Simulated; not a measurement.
The relaxed structure here is a generated cell of Rh: the first start was made by placing the elements on the sites of a structure type, and the end was not matched to a known phase here, so it may be hypothetical. Known forms of Rh include space group No. 225.

The end point of a relaxation of Rh. Space group I-43d (No. 220), AFLOW prototype A_cI16_220_c (as in Li). Calculation: r2SCAN (plane waves to 500 eV, PAW, scalar-relativistic).

```xyz
8
Lattice="-3.0369 3.0369 3.0369 3.0369 -3.0369 3.0369 3.0369 3.0369 -3.0369" Properties=species:S:1:pos:R:3 pbc="T T T"
Rh     1.3205     1.3205     1.3205
Rh    -1.3205     1.7164     1.3205
Rh     1.7164     1.3205    -1.3205
Rh     1.3205    -1.3205     1.7164
Rh     2.8389     2.8389     2.8389
Rh     0.1980     3.2349    -0.1980
Rh     3.2349    -0.1980     0.1980
Rh    -0.1980     0.1980     3.2349
```

| Property | Value |
|---|---|
| Volume per atom | 14.00 Å³ |
| Density | 12.20 g/cm³ |
| Band gap | no gap (metallic) |
| Density of states at the Fermi level | about 1.9 states/eV/atom (0.05 eV Fermi–Dirac broadening, 11×11×11 k-mesh) |
| Shortest distances | Rh–Rh 2.63 Å |
| k-mesh | 11×11×11 |

Band energies at high-symmetry points (eV from the Fermi level; labels of this space group; no spin-orbit coupling), from −5 eV up to 0.9 eV:

```
point                                                                                                                                                                                                 energies
-----  -------------------------------------------------------------------------------------------------------------------------------------------------------------------------------------------------------
Γ                   -4.77 -4.77 -4.52 -4.44 -4.44 -4.44 -3.08 -3.08 -3.08 -1.67 -1.67 -1.67 -1.63 -1.63 -1.48 -1.48 -1.48 -1.22 -1.22 -1.22 -0.44 -0.30 -0.30 -0.30 -0.09 -0.09 -0.09 0.05 0.05 0.77 0.77 0.77
H      -4.86 -4.86 -4.86 -4.86 -4.86 -4.86 -3.59 -3.59 -3.59 -3.59 -3.59 -3.59 -2.84 -2.84 -2.84 -2.84 -2.78 -2.78 -2.39 -2.39 -2.39 -2.39 -2.39 -2.39 -0.73 -0.73 -0.73 -0.73 -0.73 -0.73 0.22 0.22 0.22 0.22
N        -4.80 -4.80 -4.42 -4.42 -3.92 -3.92 -3.75 -3.75 -3.67 -3.67 -3.18 -3.18 -2.79 -2.79 -2.31 -2.31 -2.05 -2.05 -1.86 -1.86 -1.78 -1.78 -1.25 -1.25 -0.97 -0.97 -0.37 -0.37 0.15 0.15 0.20 0.20 0.76 0.76
P          -4.75 -4.75 -4.12 -4.12 -4.12 -4.12 -3.89 -3.89 -3.53 -3.53 -2.98 -2.98 -2.98 -2.98 -1.86 -1.86 -1.63 -1.63 -1.63 -1.63 -1.55 -1.55 -0.25 -0.25 -0.25 -0.25 0.52 0.52 0.52 0.52 0.52 0.52 0.60 0.60
```

The calculation was run without spin polarisation, so it does not show whether this structure would carry a moment.

The run could not lose the symmetry of its start, so the end can be a saddle point.
